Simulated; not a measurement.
The cell below belongs to a search over invented structures; it isn't taken from experiment.

Input and command of a plane-wave DFT calculation:

```yaml
crystal:
  lattice:
    - [-2.11196251, 2.11196251, 3.1192442]
    - [2.11196251, -2.11196251, 3.1192442]
    - [2.11196251, 2.11196251, -3.1192442]
  atoms:
    - { symbol: Hf, position: [0.5, 0.5, 0.0] }
    - { symbol: Hf, position: [0.25, 0.75, 0.5] }
    - { symbol: B, position: [0.75, 0.25, 0.5] }
    - { symbol: B, position: [0.0, 0.0, 0.0] }
basis:
  ecutwfc: 420
kpoints:
  mp_grid: { grid: [7, 7, 7] }
hamiltonian:
  xc: pbe
scf:
  occupations: { method: gaussian, width: 0.2 }
  lower_state_search: "off"
output:
  forces: true
  stress: true
  eigenvalues: true
relax:
  adjacent_minimum: "off"
  f_tol: 0.08
  max_steps: 16
  cell: { stress_tol: 0.8 }
```

```bash
dft run input.yaml --threads 1 --pin off --max-ram 2560MiB --backend cpu --events-out ev --progress --plain --runs-dir out
```

Processor: Arm Neoverse V2, 1 thread, on a host shared with other jobs.

**Question.** Estimate time, memory and problem size.

**Answer.** About 75 s, peak memory 0.39 GiB. It solves 35 bands at 40 k points (after reduction by symmetry) with about 1071 plane waves (on the last cell), in 99 SCF iterations over 16 ionic steps.
